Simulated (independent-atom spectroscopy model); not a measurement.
**Electron-excited X-ray lines of Li₂MnCrO₄**

Material: Li₂MnCrO₄, density 4.088 g/cm³ (from a DFT-relaxed cell). Calculated thin-foil intensities (RBEB ionisation, xraylib yields and rates) for an ideal detector. Only a fixed set of main lines is modelled (Kα, Kβ; from Sc Lℓ, Lη, Lα, Lβ1-4,6,15, Lγ1-3; from Gd Mα and Mβ, which are rough), and Siegbahn partners within 80 eV are merged at their weighted mean. Lines under 0.5 % are left out.

Input settings:

```yaml
task: "edx"
elements: ["Li", "Mn", "Cr", "O"]
counts: [2, 1, 1, 4]
density: 4.088   # g/cm^3
beam_energy: 120.0   # keV
range_end: 20   # keV
```

Conditions: 120 keV beam, spectrum up to 20 keV.

```csv
energy (keV),assignment,relative intensity
0.500,Cr Lℓ,4.1
0.510,Cr Lη,1.2
0.525,"O Kα1,2",100.0
0.556,Mn Lℓ,4.2
0.568,Mn Lη,1.2
0.572,"Cr Lα1,2",25.8
0.581,Cr Lβ1,8.1
0.637,"Mn Lα1,2",31.5
0.648,Mn Lβ1,9.7
0.652,"Cr Lβ3,4",1.8
0.720,"Mn Lβ3,4",1.9
5.412,"Cr Kα1,2",46.9
5.895,"Mn Kα1,2",46.1
5.947,"Cr Kβ1,3",6.0
6.490,"Mn Kβ1,3",6.2
```

Task: How do the shares of the listed intensity compare with the atomic fractions?

Result: Mn: 34.2 % of the intensity, 12.5 % of the atoms; O: 33.9 % of the intensity, 50.0 % of the atoms; Cr: 31.9 % of the intensity, 12.5 % of the atoms. Ionisation cross sections and fluorescence yields differ from line to line. No peak is listed for Li (not excited, outside the range or under the cut).
